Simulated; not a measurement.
Relaxed-ion elastic tensor of Eu (bcc (W type), Im-3m) in GPa (Voigt order), LDA (plane waves, PAW); density 7.30 g/cm³, 34.58 Å³ per atom.

|  | 1 | 2 | 3 | 4 | 5 | 6 |
|---|---|---|---|---|---|---|
| 1 | 20.3 | 18.5 | 18.5 | 0.0 | 0.0 | 0.0 |
| 2 | 18.5 | 20.3 | 18.5 | 0.0 | 0.0 | 0.0 |
| 3 | 18.5 | 18.5 | 20.3 | 0.0 | 0.0 | 0.0 |
| 4 | 0.0 | 0.0 | 0.0 | 20.0 | 0.0 | 0.0 |
| 5 | 0.0 | 0.0 | 0.0 | 0.0 | 20.0 | 0.0 |
| 6 | 0.0 | 0.0 | 0.0 | 0.0 | 0.0 | 20.0 |

Is the crystal mechanically stable?

Yes: the smallest eigenvalue of C is 1.7 GPa.

Work out the Voigt and Reuss bounds. Is their mean of use?

K_V = 19.1, K_R = 19.1; G_V = 12.3, G_R = 2.0 GPa. The bounds lie so far apart that a Hill average or a Debye temperature from it would say little.

The cell was relaxed with LDA under the symmetry of its start. The final state is ferromagnetic, chosen from 3 collinear starts compared on coarse meshes (ties went to the first, and starts can fall back to one state), not a proven ground state. Textbook magnetic order: helical. The volume lies over 15 % below that of the usual cell of this phase: another minimum, or an error of the functional. The 4f shell is in the valence, and the state reached may lie above the lowest one. No Hubbard U is applied. As this level gives no gap, shear constants depend on the k-mesh and smearing (Fermi–Dirac, 0.1 eV here). Spin–orbit coupling is left out wherever it is not named.

Potentials: the later of the program's two PAW sets.
